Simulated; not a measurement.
Input:

Input:
```yaml
crystal:
  lattice:
    - [1.8513023279, 1.0688498974, 10.8101511803]
    - [-1.8513023279, 1.0688498974, 10.8101511803]
    - [0.0, -2.1376997947, 10.8101511803]
  atoms:
    - { symbol: Hf, position: [0.7943798354, 0.7943798354, 0.7943798354] }
    - { symbol: Hf, position: [0.2056201646, 0.2056201646, 0.2056201646] }
    - { symbol: I, position: [0.3931950773, 0.3931950773, 0.3931950773] }
    - { symbol: I, position: [0.6068049227, 0.6068049227, 0.6068049227] }
    - { symbol: N, position: [0.1400101724, 0.1400101724, 0.1400101724] }
    - { symbol: N, position: [0.8599898276, 0.8599898276, 0.8599898276] }
kpoints:
  mp_grid: { grid: [9, 9, 9] }
  band_path:
    path:
      - [[0.0, 0.0, 0.0], [0.5, 0.5, 0.5], [0.8268158693, 0.1731841307, 0.5]]  # Γ-T-H_2
      - [[0.5, -0.1731841307, 0.1731841307], [0.5, 0.0, 0.0], [0.0, 0.0, 0.0], [0.3365920654, -0.3365920654, 0.0]]  # H_0-L-Γ-S_0
      - [[0.6634079346, 0.0, 0.3365920654], [0.5, 0.0, 0.5], [0.0, 0.0, 0.0]]  # S_2-F-Γ
      - [VBM, CBM]
    npoints: 16
hamiltonian:
  xc: r2scan
  pseudopotentials: { kind: paw }
scf:
  n_extra_bands: 12
  convergence: { dr2_threshold: 0.0000000001 }
  occupations: { method: fixed }
checkpoint: { write: static.run }
output:
  forces: true
  stress: true
  eigenvalues: true
  cutoff_correction: 700 eV
  dos:
    e_range: [-15.0, 12.0]
    de: 0.05
    nscf_kmesh: { grid: [13, 13, 13] }
    projected: { site_lists: { cell: [Hf, I, N] } }
```

Output (shortened):

```
basis.fft_grid_basis auto: the FFT boxes are laid along the combinations [[1, 0, -1], [0, 1, -1], [0, 0, 1]] of the cell's own vectors, 3.703, 3.703 and 11.019 …
Pseudopotential: Hf, paw, valence charge 26
Pseudopotential: I, paw, valence charge 17
Pseudopotential: N, paw, valence charge 5
Functional definition: r2SCAN
Crystal: 6 atoms, lattice volume = 128.344 Å³
Basis set: ecut = 500 eV, 3261 PW (Γ), FFT grids on a1−a3, a2−a3, a3, exchange–correlation on 120×120×324 points (64 copies of the dense FFT grid, shifted against one another)
Bands: 60, of which v1, the nominal top of the filled ones, is band 48 counted from 1 (47 counted from 0)
Symmetry: 12 space group operations
Space group: R-3m (ITA 166), of the structure as read, at distance tolerance 5.0e-5 Å
k-points: 85 of 729
SCF iter   1: F=—  HF=-47301.276783 eV  |F-HF|=—  |Δ(HF+E_count)|=         —  Δρ=6.54e-3  dr2=3.89e-2  dr2_τ=2.96e-1  ethr=1.77e-3  ⟨swp⟩=5.0  Hψ=15290  notcnv=0  defer=838
preconditioner: auto → Resta (q_TF=auto, 2.599 Å⁻¹)
SCF iter   2: F=—  HF=-47301.356324 eV  |F-HF|=—  |Δ(HF+E_count)|=   7.95e-2  Δρ=3.57e-3  dr2=1.43e-2  dr2_τ=1.85e-3  ethr=4.05e-5  ⟨swp⟩=2.8  Hψ=10237  notcnv=0  defer=845
SCF iter   3: F=—  HF=-47301.354775 eV  |F-HF|=—  |Δ(HF+E_count)|=   1.55e-3  Δρ=2.37e-3  dr2=3.95e-3  dr2_τ=5.04e-4  ethr=1.49e-5  ⟨swp⟩=2.0  Hψ=7198  notcnv=0  defer=845
SCF iter   4: F=—  HF=-47301.355758 eV  |F-HF|=—  |Δ(HF+E_count)|=   9.83e-4  Δρ=7.81e-4  dr2=7.93e-4  dr2_τ=9.89e-5  ethr=4.11e-6  ⟨swp⟩=3.0  Hψ=8789  notcnv=0  defer=845
SCF iter   5: F=—  HF=-47301.355826 eV  |F-HF|=—  |Δ(HF+E_count)|=   6.86e-5  Δρ=1.50e-4  dr2=2.62e-5  dr2_τ=2.46e-6  ethr=8.26e-7  ⟨swp⟩=2.0  Hψ=7283  notcnv=0  defer=845
SCF iter   6: F=—  HF=-47301.355833 eV  |F-HF|=—  |Δ(HF+E_count)|=   7.06e-6  Δρ=5.02e-5  dr2=4.15e-6  dr2_τ=1.85e-7  ethr=2.73e-8  ⟨swp⟩=2.0  Hψ=7425  notcnv=0  defer=650
SCF iter   7: F=—  HF=-47301.355836 eV  |F-HF|=—  |Δ(HF+E_count)|=   3.07e-6  Δρ=9.46e-6  dr2=1.99e-7  dr2_τ=1.33e-8  ethr=4.32e-9  ⟨swp⟩=2.0  Hψ=7586  notcnv=0  defer=650
SCF iter   8: F=—  HF=-47301.355836 eV  |F-HF|=—  |Δ(HF+E_count)|=   7.15e-8  Δρ=3.18e-6  dr2=1.73e-8  dr2_τ=4.76e-10  ethr=2.07e-10  ⟨swp⟩=2.0  Hψ=6973  notcnv=0  defer=650
SCF iter  11: F=-47301.355836 eV  HF=-47301.355836 eV  |F-HF|=2.91e-11  |Δ(HF+E_count)|=  3.64e-11  Δρ=1.61e-7  dr2=4.21e-11  dr2_τ=4.53e-12  ethr=1.00e-12  ⟨swp⟩=12.4  Hψ=27069  notcnv=0
SCF 1 converged in 11 iterations: F = -47301.355836 eV  dr2 = 4.21e-11
NSCF: frozen V_eff on 32 k-points
NSCF: frozen V_eff on 32 k-points
NSCF: frozen V_eff on 32 k-points
NSCF: frozen V_eff on 32 k-points
NSCF: frozen V_eff on 25 k-points
NSCF: frozen V_eff on 10 k-points
NSCF: frozen V_eff on 10 k-points
NSCF: frozen V_eff on 10 k-points
NSCF: frozen V_eff on 9 k-points
NSCF: frozen V_eff on 6 k-points
NSCF: frozen V_eff on 7 k-points
NSCF: frozen V_eff on 6 k-points
NSCF: frozen V_eff on 7 k-points
NSCF: frozen V_eff on 7 k-points
NSCF: frozen V_eff on 7 k-points
NSCF: frozen V_eff on 6 k-points
NSCF: frozen V_eff on 14 k-points
NSCF: frozen V_eff on 14 k-points
NSCF: frozen V_eff on 6 k-points
NSCF: frozen V_eff on 132 k-points
NSCF: frozen V_eff on 231 k-points
SCF converged after 11 iterations
Free energy (F): -47301.355836 eV
Harris-Foulkes:  -47301.355836 eV  (|F-HF|=2.91e-11)
Internal energy: -47301.355836 eV  (E = F + TS)
E sigma→0 (E₀):  -47301.355836 eV
Estimated correction to a cutoff of 700 eV: -0.009443 eV
Fermi energy:    11.817726 eV
--- Per-component energies (eV) ---
  E_band       = -943.307781
  E_kinetic    = 1484.449574
  E_local      = -23066.495999  (includes V_loc(G=0)·N_el)
  E_nonlocal   = -2587.200450
  E_hartree    = 11126.975839
  E_xc         = -929.395280
  E_vxc        = -1036.194875  (∫ρ·V_xc dr)
  E_paw        = -23836.984838  (= ΣΔE_a)
  E_vpaw       = 1953.892920  (= ΣTr[D̂ρ^β])
  E_aug_tail   = -0.000037  (compensation charges beyond the density's cutoff)
  E_vtau       = 54.289331  (kinetic-family band-sum trace: ∫τ·v_τ [+ j·A + Jᵃ·Aᵃ] dr)
  E_ewald      = -9493.434666
  E_core_change = 0.730020  (= ΣΔE_core)
  E_smearing   =  0.000000  (= −TS)
  E_closure    = 0.000000  (closes the sum)
  Σ components = -47301.355836   (vs F -47301.355836, Δ=0.00e0)
  [band-id]    e_kinetic+e_local+e_nonlocal+2·e_hartree+e_vxc+e_vpaw+e_augmentation_tail+e_vtau = -943.307858   (vs E_band -943.307781, Δ=-7.67e-5)
--- Forces (eV/Å), atoms counted from 1 ---
  atom   1  Hf     0.00000000     0.00000000     0.00000890
  atom   2  Hf     0.00000000     0.00000000    -0.00000890
  atom   3  I      0.00000000     0.00000000     0.00027876
  atom   4  I      0.00000000     0.00000000    -0.00027876
  atom   5  N      0.00000000     0.00000000    -0.00048049
  atom   6  N      0.00000000     0.00000000     0.00048049
  max |Σ_I F_I| component: 0.00e0 eV/Å
--- Stress (GPa, compression-positive) ---
       -0.004676       0.000000       0.000000
        0.000000      -0.004676       0.000000
        0.000000       0.000000       0.001889
  P = ⅓ Tr σ = -0.0025 GPa (-0.025 kbar)
--- Band table (eV; the first three rows and the last of 85) ---
  k-point 0: bands = ["-52.0474", "-52.0263", "-33.7347", "-33.7346", "-33.7222", "-33.7222", "-33.7222", "-33.7222", "-33.6813", "-33.6813", "-33.6813", "-33.6813", "-20.2664", "-20.0295", "-20.0295", "-19.9585", "-19.9585", "-19.9443", "-3.9794", "-3.0946", …
  k-point 1: bands = ["-52.0461", "-52.0261", "-33.7344", "-33.7343", "-33.7224", "-33.7224", "-33.7223", "-33.7222", "-33.6812", "-33.6812", "-33.6807", "-33.6807", "-20.2632", "-20.0664", "-20.0368", "-19.9764", "-19.9619", "-19.9363", "-3.8603", "-3.0108", …
  k-point 2: bands = ["-52.0428", "-52.0260", "-33.7337", "-33.7336", "-33.7230", "-33.7229", "-33.7224", "-33.7223", "-33.6812", "-33.6812", "-33.6791", "-33.6791", "-20.2609", "-20.1433", "-20.0550", "-20.0130", "-19.9707", "-19.9345", "-3.5513", "-2.8161", …
  k-point 84: bands = ["-52.0461", "-52.0261", "-33.7344", "-33.7343", "-33.7224", "-33.7224", "-33.7223", "-33.7222", "-33.6812", "-33.6812", "-33.6807", "-33.6807", "-20.2632", "-20.0664", "-20.0368", "-19.9764", "-19.9619", "-19.9363", "-3.8572", …
```

Cost: very roughly 4 core-minutes on shared cores.

The workflow started from a Materials Project entry (that database holds measured and hypothetical structures alike); the Crystallography Open Database copy checked does not list it. Whether it is the stable phase at ambient conditions was not checked. The cell was relaxed with r²SCAN under the symmetry of its start; its stability against distortions is not shown here. The run is not spin-polarised. A crystal of weakly bound layers computed without a dispersion correction: the cell and the soft elastic constants depend strongly on that. Spin–orbit coupling is left out wherever it is not named.

Potentials: the later of the program's two PAW sets.

The program is a plane-wave DFT code.
